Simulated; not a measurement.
# Fitting the r2SCAN energy curve of BiO2

It takes space group Fm-3m (No. 225, cubic). The conventional cell has a = 5.511 Å, b = 5.511 Å, c = 5.511 Å, α = 90.00°, β = 90.00°, γ = 90.00°. Bi (site symmetry m-3m) has 8 O at 2.39 Å as nearest neighbours. O (site symmetry -43m) has 4 Bi at 2.39 Å as nearest neighbours.

The cell comes from a database or a generator and needn't be the stable form of this composition.

The cell was scaled at fixed shape and fractions and run with an electronic-structure code, built-in PAW, cutoff 500 eV; r2SCAN, k mesh 8 × 8 × 8 on the cell of 3 atoms, fermi-dirac occupations of 0.05 eV, no spin polarisation, no spin-orbit coupling. The potentials were made for PBE. Energies are those that the program minimises, any entropy of the smearing included. For a metal such a mesh isn't converged to the digits shown.

```csv
V (Å³/atom),energy over the lowest row (meV/atom)
13.1139,5.09
13.3929,0.00
13.6719,0.74
13.9509,6.68
14.2299,17.24
14.5090,?
14.7880,50.21
```

Task: Fit the third-order Birch-Murnaghan form, give V0, B0 and B′, and predict the energy left open.

Result: With y = (V0/V)^(2/3), E = E0 + (9 V0 B0/16) [(y - 1)³ B′ + (y - 1)² (6 - 4y)]. Least squares through the rows shown give V0 = 13.4935 Å³/atom, E0 = -0.37 meV, B0 = 155.3 GPa (1 eV/Å³ = 160.218 GPa) and B′ = 4.70, with a largest miss of 0.01 meV. At V = 14.5090 the form with these constants gives 31.90 meV; the run gave 31.91 meV an atom.

A run of the r2SCAN equation of state behind this (3 atoms in its input) took 31 s of wall time on one thread of Intel Xeon at 2.3 GHz. The host was shared with other jobs. The program was a development build.
